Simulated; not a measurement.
BaHfO3 (cubic perovskite, Pm-3m) at seven volumes, HSE06 in a plane-wave PAW code, scaled uniformly. One row is withheld.

```
V (Å³/atom)  P (GPa)
-----------  -------
13.243         19.66
13.680         12.03
14.116          5.53
14.553          0.00
14.989         -4.70
15.426         -8.70
15.863             ?
```

Task: Fit the shown pressures and predict the withheld one.

Result: P = (3/2)B₀(x^(7/2) − x^(5/2))[1 + (3/4)(B′ − 4)(x − 1)] with x = (V₀/V)^(2/3). Least squares on the six rows gives V₀ = 14.553 Å³/atom, B₀ = 170 GPa, B′ = 4.35. At V = 15.863, x = 0.9442 and P = -12.15 GPa. The run itself gave -12.12 GPa.

The HSE06 relaxation kept the symmetry of its start. The run is not spin-polarised. Spin–orbit coupling is left out wherever it is not named.

Potentials: the later of the program's two PAW sets.
